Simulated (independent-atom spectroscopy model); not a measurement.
Calculated thin-foil intensities (RBEB ionisation, xraylib yields and rates) for an ideal detector. Only a fixed set of main lines is modelled (Kα, Kβ; from Sc Lℓ, Lη, Lα, Lβ1-4,6,15, Lγ1-3; from Gd Mα and Mβ, which are rough), and Siegbahn partners within 80 eV are merged at their weighted mean. Lines under 0.5 % are left out. Conditions: 100 keV beam, spectrum up to 40 keV.

Task: Which composition gives this spectrum?

| energy (keV) | relative intensity |
| --- | --- |
| 0.277 | 34.5 |
| 0.556 | 9.5 |
| 0.568 | 2.8 |
| 0.615 | 8.6 |
| 0.628 | 2.3 |
| 0.637 | 70.8 |
| 0.648 | 21.9 |
| 0.705 | 81.1 |
| 0.718 | 23.1 |
| 0.720 | 4.3 |
| 0.792 | 4.6 |
| 5.895 | 100.0 |
| 6.400 | 97.9 |
| 6.490 | 13.4 |
| 7.058 | 13.2 |

In this model the signal per atom, relative to the largest, is 0.431 for the peak at 0.277, 1.00 for the peak at 5.895, 0.979 for the peak at 6.400.

A. Mn₄FeC₂
B. Mn₃Fe₉C₄
C. Mn₅Fe₅C₄
D. Mn₁₀Fe₅C₃

Result: C. Assignments: 0.277 C Kα1,2, 0.556 Mn Lℓ, 0.568 Mn Lη, 0.615 Fe Lℓ, 0.628 Fe Lη, 0.637 Mn Lα1,2, 0.648 Mn Lβ1, 0.705 Fe Lα1,2, 0.718 Fe Lβ1, 0.720 Mn Lβ3,4, 0.792 Fe Lβ3,4, 5.895 Mn Kα1,2, 6.400 Fe Kα1,2, 6.490 Mn Kβ1,3, 7.058 Fe Kβ1,3. Intensity over signal per atom gives C 34.5/0.431 ≈ 80, Mn 100.0/1.00 ≈ 100, Fe 97.9/0.979 ≈ 100, in the ratio 4 : 5 : 5.
